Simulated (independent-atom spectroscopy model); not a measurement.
Simulated without chemical shifts from Dirac-Slater cross sections, dipole angular factors and TPP-2M paths; analyser transmission is flat. The TPP-2M gap parameter is set to 0, which shortens the paths if the solid is an insulator. Listed are full shells bound by more than 14 eV, with kinetic energy above 150 eV and area above 1 % of the strongest (a doublet is listed only if both partners pass the cuts on binding and kinetic energy, and then whole if its stronger partner passes 1 %); Auger lines and the 2s levels of N, O and F are left out, and shallow levels are bands in real solids. Conditions: photon energy 1253.6 eV, 60° between source and analyser; density 3.049 g/cm³.

Q: Every element of the compound shows at least one peak. Which elements are present, and in what ratio?

```csv
binding energy (eV),relative intensity
25.4,18.8
44.3,11.8
99.2,8.1
99.8,4.1
149.7,12.4
346.2,100.0
349.7,51.1
401.6,63.2
438.4,64.3
```

In this model the signal per atom, relative to the largest, is 1.00 for the peak at 346.2, 0.311 for the peak at 149.7, 0.527 for the peak at 401.6.

A: Ca₅Si₂N₆. Assignments: 25.4 Ca 3p, 44.3 Ca 3s, 99.2 Si 2p3/2, 99.8 Si 2p1/2, 149.7 Si 2s, 346.2 Ca 2p3/2, 349.7 Ca 2p1/2, 401.6 N 1s, 438.4 Ca 2s. Intensity over signal per atom gives Ca 100.0/1.00 ≈ 100, Si 12.4/0.311 ≈ 40, N 63.2/0.527 ≈ 120, in the ratio 5 : 2 : 6.
